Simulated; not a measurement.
From formation energies to a reaction energy: Sc4Be

These are results of DFT PBE, scalar-relativistic, plane waves, PAW, not measurements. All cells share a 420 eV cutoff and Γ-centred k meshes spaced at most about 0.3 Å⁻¹ (about 0.25 or finer for metals, 2π included). No spin polarisation.

The zero of energy is the elements' standard structures at the same level; no fitted shifts are applied.

All energies are static (0 K, no zero-point motion).

A trial structure of Sc4Be (reached from: SnI4 type (P-43m); relaxed: space group P-43m (No. 215), a = 4.933 Å) has a formation energy of 0.536 eV/atom. At its composition the lowest mixture among the elements and 3 reference phases computed alike (others may be missing) consists of these:

```csv
phase,source,ΔE_f (eV/atom)
Sc (solid),element,0.000
ScBe5 (P6/mmm),Materials Project,-0.191
```

Question: Write the balanced decomposition and find its energy per atom, per formula unit and per mole of formula units.

Answer: Balancing Sc and Be gives 5 Sc4Be → 19 Sc + ScBe5. The left side holds 25 atoms, and the products take 19/25 (Sc) and 6/25 (ScBe5) of them. The mixture therefore lies at 19/25 × (0.000) + 6/25 × (-0.191) = -0.046 eV/atom. The reaction energy is -0.046 − (0.536) = -0.582 eV/atom. Times 5 atoms that is -2.910 eV per Sc4Be, and times 96.485 it is -281 kJ per mole of Sc4Be. Decomposition is downhill, so the trial structure is unstable against this mixture.
